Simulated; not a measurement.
**CrGe2N4 as a free-standing sheet: computed properties**

CrGe$_{2}$N$_{4}$:
```
CELL_PARAMETERS angstrom
      2.96399     0.00000     0.00000
     -1.48200     2.56689     0.00000
      0.00000     0.00000    41.00000
ATOMIC_POSITIONS crystal
  N  0.33333 0.66667 0.41083
  Ge 0.66667 0.33333 0.42682
  N  0.66667 0.33333 0.47261
  Cr 0.00000 0.00000 0.50000
  N  0.66667 0.33333 0.52739
  Ge 0.66667 0.33333 0.57318
  N  0.33333 0.66667 0.58917
```
The layer is periodic in x and y and isolated along z.

Method: PBE in a plane-wave PAW code. Lattice and atoms are relaxed at this level; other levels are named.

Structure:

```json
{
  "In-plane lattice": "a = 2.964 Å",
  "distance_between_the_outermost_nuclei": "7.31 Å"
}
```

Electronic structure:

```json
{
 "band_gap": "0.10 eV (indirect)",
 "valence_band_maximum": "near Γ, slightly off the Γ–M line, at about 7 % of the Γ–M distance",
 "conduction_band_minimum": "at K",
 "Ionisation potential (Kohn–Sham)": "5.75 eV",
 "Electron affinity (Kohn–Sham)": "5.65 eV",
 "Electron effective mass, in the valley at K": "0.85 mₑ",
 "Electron effective mass with spin–orbit coupling, in the valley at K": "band 1: 0.81 mₑ; band 2: 0.89 mₑ",
 "Gap with spin–orbit coupling": "0.10 eV"
}
```

Phonons:

```json
{
  "highest_zone_centre_frequency": "884 cm⁻¹",
  "Dynamical stability at Γ": "no clearly imaginary mode"
}
```

Space group P-6m2 (MA2Z4 (prismatic core, outer Z over the empty site)-type). The layer was typed in or built on a layer type; whether it exists free-standing was not checked. Symmetry was held in the PBE relaxation. The workflow began spin-polarised and lost its moments. The cell computed holds one magnetic atom, so no antiferromagnetic order was within reach. Scalar-relativistic: spin–orbit coupling is off unless named, which matters more the heavier the elements.

Potentials: the later of the program's two PAW sets.
